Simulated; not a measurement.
A starting guess for CeS:

```
CELL_PARAMETERS angstrom
      0.00000     2.88900     2.88900
      2.88900     0.00000     2.88900
      2.88900     2.88900     0.00000
ATOMIC_POSITIONS crystal
  Ce 0.00000 0.00000 0.00000
  S  0.50000 0.50000 0.50000
```
Starting moments (μB, in the order of the atoms Ce S): 1.0 0.0.

Problem. What pressure does plane-wave PAW PBEsol find here?

Solution. -7.3 GPa.

Problem. Cell and atoms are relaxed under the start's symmetry. What changes?

Solution. The volume shrinks by 8.8 % and the energy changes by -53 meV/atom; space group Fm-3m. Structure at the end of this first relaxation, on a coarse k-mesh:
```
CELL_PARAMETERS angstrom
      0.00000     2.80160     2.80160
      2.80160     0.00000     2.80160
      2.80160     2.80160     0.00000
ATOMIC_POSITIONS crystal
  Ce 0.00000 0.00000 0.00000
  S  0.50000 0.50000 0.50000
```

The workflow started from an entry of the Crystallography Open Database (COD). Its standing as an ambient phase is unchecked. Symmetry was held in the PBEsol relaxation; its stability against distortions is not shown here. The relaxation began spin-polarised and ended with a small moment of 0.23 μB per cell; other magnetic states were not ruled out. The cell computed holds one magnetic atom, so no antiferromagnetic order was within reach. The 4f shell is in the valence. No Hubbard U is applied, and semilocal functionals such as PBEsol tend to delocalise cerium's 4f electron and so make the cell too small; the shrinkage here should not be read as a property of real CeS. Scalar-relativistic: spin–orbit coupling is off unless named, which matters more the heavier the elements.

Potentials: the later of the program's two PAW sets.
